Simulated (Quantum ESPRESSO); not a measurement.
```
CELL_PARAMETERS angstrom
      4.12393     0.00000     0.00000
     -2.06196     3.57143     0.00000
      0.00000     0.00000     7.02804
ATOMIC_POSITIONS crystal
  Bi 0.33333 0.66667 0.25000
  Bi 0.66667 0.33333 0.75000
  F  0.00000 0.00000 0.75000
  F  0.00000 0.00000 0.25000
  F  0.66667 0.33333 0.07896
  F  0.33333 0.66667 0.92104
  F  0.33333 0.66667 0.57896
  F  0.66667 0.33333 0.42104
```
The cell comes from the Materials Project (a computed structure). It is BiF3 in P6₃/mmc; whether this form has been observed was not checked. Stability against distortions was not tested.

With PBE (a modified build of Quantum ESPRESSO; gradients by PAW reconstruction on its ground state; JTH PAW datasets, 22.5 Ha):

| quantity | PBE |
|---|---|
| Vzz Bi (a.u.) | -2.012 |

Cores are frozen. Against all-electron runs on small test molecules, this scheme's |Vzz| missed by −6 to +4 % (−29 % in KF) on F. Bi had no test against all-electron runs. Spin–orbit coupling is left out, a limit on Bi.

What does the LDA, on its own JTH datasets and the same geometry, give?


| quantity | LDA | LDA − PBE |
|---|---|---|
| Vzz Bi (a.u.) | -2.034 | -0.022 |
